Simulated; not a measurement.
Starting cell, MoP (WC type, space group P-6m2):

```yaml
crystal:
  lattice:
    - [3.24080, 0.00000, 0.00000]
    - [-1.62040, 2.80662, 0.00000]
    - [0.00000, 0.00000, 3.19537]
  atoms:
    - { symbol: Mo, position: [0.00000, 0.00000, 0.00000] }
    - { symbol: P, position: [0.66667, 0.33333, 0.50000] }
```

The atoms are displaced by Q × the pattern below (from a DFPT mode at Γ, largest move 1; Q in Å), at fixed cell. It is one choice among 2 degenerate patterns.

```csv
atom,x,y,z
Mo1,0.000,0.323,0.000
P2,0.000,-1.000,0.000
```

These are PBE (plane waves to 420 eV, PAW, scalar-relativistic) values and carry that method's errors. k mesh 16×16×15 (Γ-centred), Fermi-Dirac smearing 0.05 eV. The energy includes the smearing's −TS. With partly filled bands, energies and forces of such displacements shift with the k mesh and the smearing. MoP is run without spin polarisation. MoP was relaxed with its symmetry unable to fall. ΔE is measured from the undisplaced structure. The last digit holds for this mesh only.

```
Q (Å)    ΔE (meV/cell)
-------  -------------
-0.1000          125.9
-0.0833           86.6
-0.0667           54.9
-0.0500       withheld
-0.0333           13.4
-0.0167            3.3
0.0000             0.0
0.0167             3.3
0.0333            12.9
0.0500            28.8
0.0667            50.7
0.0833            78.5
0.1000           112.0
```

Question: Fit a polynomial form (powers 2, 3, 4) to the given rows and predict ΔE at Q = -0.0500.

Answer: Least squares on the 12 given rows: ΔE = (11860)·Q² + (-6971)·Q³ + (3285)·Q⁴, in meV/cell with Q in Å; root-mean-square residual 0.05 meV/cell. At -0.0500 the fit gives 30.5 meV/cell; the calculation gives 30.5 meV/cell, the same to the digits shown. The quadratic term alone would give 29.7 meV/cell.

(For displaced atoms, the force is minus the slope of the energy, and its curvature is a force constant, which sets phonon frequencies.)
